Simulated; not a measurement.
Input deck for the program, then the block of the output on the nuclei.

The cell is a computed structure from the Materials Project (it need not be an observed phase).

```yaml
crystal:
  lattice:
    - [5.133426, 0.0, 0.0]
    - [0.0, 9.412388, 0.0]
    - [-2.492488, 0.0, 4.957339]
  atoms:
    - { symbol: Li, position: [0.570226, 0.522458, 0.882466] }
    - { symbol: Li, position: [0.398779, 0.751277, 0.535565] }
    - { symbol: Li, position: [0.192217, 0.495929, 0.34848] }
    - { symbol: Li, position: [0.258859, 0.042222, 0.570105] }
    - { symbol: Li, position: [0.741141, 0.542222, 0.429895] }
    - { symbol: Li, position: [0.807783, 0.995929, 0.65152] }
    - { symbol: Li, position: [0.601221, 0.251277, 0.464435] }
    - { symbol: Li, position: [0.429774, 0.022458, 0.117534] }
    - { symbol: V, position: [0.875738, 0.217977, 0.11497] }
    - { symbol: V, position: [0.124262, 0.717977, 0.88503] }
    - { symbol: O, position: [0.633752, 0.145752, 0.802283] }
    - { symbol: O, position: [0.774096, 0.700732, 0.846905] }
    - { symbol: O, position: [0.151296, 0.612891, 0.636112] }
    - { symbol: O, position: [0.185947, 0.894975, 0.818388] }
    - { symbol: O, position: [0.814053, 0.394975, 0.181612] }
    - { symbol: O, position: [0.848704, 0.112891, 0.363888] }
    - { symbol: O, position: [0.225904, 0.200732, 0.153095] }
    - { symbol: O, position: [0.366248, 0.645752, 0.197717] }
    - { symbol: F, position: [0.562513, 0.427525, 0.581794] }
    - { symbol: F, position: [0.437487, 0.927525, 0.418206] }
kpoints:
  mp_grid: { grid: [5, 3, 5] }
scf:
  occupations: { method: fermi_dirac, width: 0.02 }
hamiltonian:
  xc: r2scan
  pseudopotentials: { kind: paw }
output:
  forces: true
  stress: true
  populations: true
  efg:
    quadrupole_moments_barn: { Li: -0.0401, V: -0.052, O: -0.02558 }
    contact_densities: true
  write_density: true
  write_potential: true
  elf: true
  volumetric_format: npy
```

```sh
dft run input.yaml --threads 1 --pin off --max-ram 2560MiB --backend cpu --events-out ev --progress --plain --runs-dir out
```

Of the output, the block on the nuclei alone is shown; the set-up, the SCF iterations, energies, forces and stress are cut. One atom of each set with nearly equal values is shown.

```
--- PAW observables at the nuclei: V_zz in 10²¹ V/m², potentials from the cell's mean, atoms counted from 1 ---
  atom   1  Li V_zz =    -0.112498   η = 0.5959   by run symmetry: allowed   C_q = +0.1091 MHz
            electrostatic potential = -166.441845 V   contact ρ = 94.044580 e/Å³
  atom   2  Li V_zz =    -0.141147   η = 0.9148   by run symmetry: allowed   C_q = +0.1369 MHz
            electrostatic potential = -166.612185 V   contact ρ = 94.090412 e/Å³
  atom   3  Li V_zz =    -0.146016   η = 0.5638   by run symmetry: allowed   C_q = +0.1416 MHz
            electrostatic potential = -166.461749 V   contact ρ = 94.100800 e/Å³
  atom   4  Li V_zz =    -0.118008   η = 0.8210   by run symmetry: allowed   C_q = +0.1144 MHz
            electrostatic potential = -166.417807 V   contact ρ = 94.075571 e/Å³
  atom   9  V  V_zz =    -2.616208   η = 0.8733   by run symmetry: allowed   C_q = +3.2895 MHz
            electrostatic potential = -2681.918601 V   contact ρ = 65950.279501 e/Å³
  atom  11  O  V_zz =    +2.249122   η = 0.5157   by run symmetry: allowed   C_q = -1.3911 MHz
            electrostatic potential = -617.880230 V   contact ρ = 2152.762847 e/Å³
  atom  12  O  V_zz =    +1.830862   η = 0.7027   by run symmetry: allowed   C_q = -1.1324 MHz
            electrostatic potential = -617.821086 V   contact ρ = 2153.646506 e/Å³
  atom  13  O  V_zz =    +2.521588   η = 0.1008   by run symmetry: allowed   C_q = -1.5597 MHz
            electrostatic potential = -617.681992 V   contact ρ = 2152.390919 e/Å³
  atom  14  O  V_zz =    +2.701968   η = 0.2833   by run symmetry: allowed   C_q = -1.6712 MHz
            electrostatic potential = -617.843281 V   contact ρ = 2152.452604 e/Å³
  atom  19  F  V_zz =    -1.298796   η = 0.7049   by run symmetry: allowed
            electrostatic potential = -734.848200 V   contact ρ = 3118.725874 e/Å³
```

The run took 48 s of wall time (48 s of CPU time) and 1.2 GiB at its peak, on 1 thread of AMD EPYC 9R45 96-Core Processor (Zen 5) (x86_64; 32 cores open to the job, memory cap 2.5 GiB, no GPU), a shared host with a load of 0.3 a core.

At this cell the r2SCAN pressure is -6 GPa, so with r2SCAN the cell would shrink if it were relaxed. The entry's cell may itself be off. The largest force is 1.3 eV/Å, so the atoms aren't at the calculated equilibrium and relaxing them would move these values. With these PAW files V_zz is typically within 2 to 3 % of all-electron values, but misses above 10 % occur on Li.
